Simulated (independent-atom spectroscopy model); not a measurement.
# Photoelectron survey of CeFe₂

Material: CeFe₂, density 8.528 g/cm³ (from a cell in the Crystallography Open Database). Peak areas are calculated for a homogeneous solid (computed cross sections, dipole angular factors, TPP-2M paths, tabulated binding energies of the elements, no chemical shifts). The TPP-2M gap parameter is set to 0, which shortens the paths if the solid is an insulator. Listed are full shells bound by more than 14 eV, with kinetic energy above 150 eV and area above 1 % of the strongest (a doublet is listed only if both partners pass the cuts on binding and kinetic energy, and then whole if its stronger partner passes 1 %); Auger lines and the 2s levels of N, O and F are left out, and shallow levels are bands in real solids.

Conditions: photon energy 1253.6 eV, 54.7° between source and analyser.

```tsv
binding energy (eV)	assignment	relative intensity
17.0	Ce 5p3/2	3.3
19.8	Ce 5p1/2	1.6
37.8	Ce 5s	1.6
52.7	Fe 3p	25.3
91.3	Fe 3s	10.0
109.0	Ce 4d	50.1
206.5	Ce 4p3/2	18.2
223.2	Ce 4p1/2	8.5
291.0	Ce 4s	6.9
706.8	Fe 2p3/2	93.7
719.9	Fe 2p1/2	47.6
844.6	Fe 2s	28.4
883.8	Ce 3d5/2	100.0
902.4	Ce 3d3/2	66.5
```

Question: How do the shares of the listed intensity compare with the atomic fractions?

Answer: Ce: 55.6 % of the intensity, 33.3 % of the atoms; Fe: 44.4 % of the intensity, 66.7 % of the atoms. Subshell cross sections and mean free paths differ from peak to peak.
